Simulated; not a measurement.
Given:

ZnO (zinc blende, space group No. 216), a = 4.618 Å, b = 4.618 Å, c = 4.618 Å, α = 90.00°, β = 90.00°, γ = 90.00°; the cell used has 2 atoms.

This is the PBE-relaxed structure.

All from DFT-PBE with PAW potentials, unless another level is named. Estimate the largest static χ(2) component.

100 pm/V.

Predict the Born charges (a third of the trace).

O -2.16, Zn +2.16 e.

What about the electronic dielectric constant ε∞ (DFPT)?

5.52.

What about the Bader charges?

O -1.21, Zn +1.21 e.

And the static dielectric constant ε0 (ions relaxed, cell fixed)?

11.2.

Space group F-43m (zinc blende). The cell is a constructed one: a structure type filled with these elements; the Crystallography Open Database files this formula in space group No. 216, but the cells were not matched. It is not the phase usual at ambient conditions (space group No. 186). The PBE relaxation kept the symmetry of its start; phonons on a q-mesh show no instability.

Potentials: the later of the program's two PAW sets.
